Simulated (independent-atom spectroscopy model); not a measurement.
**X-ray reflectivity of La / TaN / VO₂ / SiC**

Simulated: specular X-ray reflectivity by Parratt recursion with Névot-Croce roughness and Henke factors; no beam divergence or background; θ is the grazing angle of incidence, not 2θ. Photon energy 8047.8 eV; layers from the top.

| layer | density (g/cm³) | thickness (nm) | roughness of its top (nm) |
| --- | --- | --- | --- |
| La | 5.28 | 14.3 | 0.74 |
| TaN | 13.42 | 9.04 | 0.31 |
| VO₂ | 3.99 | 21.3 | 0.55 |
| SiC | 3.21 | substrate | 0.98 |

```csv
θ (°),log₁₀ R
0.07,-0.04
0.09,-0.05
0.11,-0.06
0.13,-0.07
0.15,-0.09
0.17,-0.10
0.19,-0.12
0.21,-0.14
0.23,-0.17
0.25,-0.21
0.27,-0.25
0.29,-0.32
0.31,-0.43
0.33,-0.63
0.35,-1.04
0.37,-1.74
0.39,-1.08
0.41,-0.70
0.43,-0.58
0.45,-0.58
0.47,-0.65
0.49,-0.81
0.51,-1.04
0.53,-1.32
0.55,-1.50
0.57,-1.53
0.59,-1.54
0.61,-1.61
0.63,-1.77
0.65,-2.06
0.67,-2.43
0.69,-2.47
0.71,-2.24
0.73,-2.11
0.75,-2.09
0.77,-2.17
0.79,-2.31
0.81,-2.46
0.83,-2.53
0.85,-2.46
```

The reflectivity stays below one half from 0.29° on. Away from its ends the grid shows 3 minima deeper than 0.02 in log₁₀ R, and log₁₀ R is -2.5 at 0.85°.
